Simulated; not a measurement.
Mg (diamond, space group No. 227), a = 6.768 Å, b = 6.768 Å, c = 6.768 Å, α = 90.00°, β = 90.00°, γ = 90.00°; the cell used has 2 atoms.

This is the PBEsol-relaxed structure.

Problem. All from PBEsol (plane waves, PAW), unless another level is named. Estimate the bulk modulus (Birch–Murnaghan fit).

Solution. 12.1 GPa.

Problem. Give the highest zone-centre frequency.

Solution. 203 cm⁻¹.

Problem. Predict the elastic constants (relaxed ions, GPa).

Solution. C11 = 4.3, C12 = 16.1, C44 = -14.0.

Space group Fd-3m (diamond). The start of the workflow was typed in or built on a structure type; neither database checked (COD, Materials Project) lists it. It is not the phase usual at ambient conditions (space group No. 194). The cell was relaxed with PBEsol under the symmetry of its start. At this level the phase is mechanically unstable. As this level gives no gap, shear constants depend on the k-mesh and smearing (Fermi–Dirac, 0.1 eV here). As this level gives no gap, phonon frequencies hold no LO–TO term and depend on the k-mesh and smearing (Fermi–Dirac, 0.1 eV here).

Potentials: the earlier of the program's two PAW sets. The files were generated under PBE; for other functionals the program regenerates the frozen cores, and for LDA and PBEsol the local potential too.
